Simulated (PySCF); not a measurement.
A molecule has these computed properties:

- mean static polarisability (r2SCAN/def2-TZVP, PySCF; gas phase, geometry r2SCAN-D4/def2-SVP): 71.4 bohr³
- orbital gap (r2SCAN/def2-TZVP, PySCF; gas phase, geometry r2SCAN-D4/def2-SVP): 5.50 eV
- dipole moment (PBE/def2-TZVP, PySCF; gas phase, geometry r2SCAN-D4/def2-SVP): 0.27 D
- dipole moment (r2SCAN/def2-TZVP, PySCF; gas phase, geometry r2SCAN-D4/def2-SVP): 0.29 D
- mean static polarisability (PBE/def2-TZVP, PySCF; gas phase, geometry r2SCAN-D4/def2-SVP): 72.6 bohr³
- highest occupied level (r2SCAN/def2-TZVP, PySCF; gas phase, geometry r2SCAN-D4/def2-SVP): -5.57 eV
- highest occupied level (PBE/def2-TZVP, PySCF; gas phase, geometry r2SCAN-D4/def2-SVP): -5.41 eV
- orbital gap (PBE/def2-TZVP, PySCF; gas phase, geometry r2SCAN-D4/def2-SVP): 5.09 eV

Q: Which substance is it?
(A) C5H5F (SMILES FC1=CCC=C1)
(B) C5H5I (SMILES IC1=CCC=C1)
(C) C4H2N2 (SMILES C#C/C=N/C#N)
(D) C6H10 (SMILES CC1=CCCC1)

A: D, C6H10 (SMILES CC1=CCCC1). The others differ: C5H5F (SMILES FC1=CCC=C1) has dipole moment 1.72 D (PBE/def2-TZVP, PySCF; gas phase, geometry PBE0-D3(BJ)/def2-SVP) and orbital gap 3.82 eV (PBE/def2-TZVP, PySCF; gas phase, geometry PBE0-D3(BJ)/def2-SVP); C5H5I (SMILES IC1=CCC=C1) has dipole moment 2.00 D (PBE/def2-TZVP, PySCF; gas phase, geometry PBE0-D3(BJ)/def2-SVP) and orbital gap 3.63 eV (PBE/def2-TZVP, PySCF; gas phase, geometry PBE0-D3(BJ)/def2-SVP); C4H2N2 (SMILES C#C/C=N/C#N) has orbital gap 3.12 eV (PBE/def2-TZVP, PySCF; gas phase, geometry PBE0-D3(BJ)/def2-SVP) and highest occupied level -7.15 eV (PBE/def2-TZVP, PySCF; gas phase, geometry PBE0-D3(BJ)/def2-SVP).
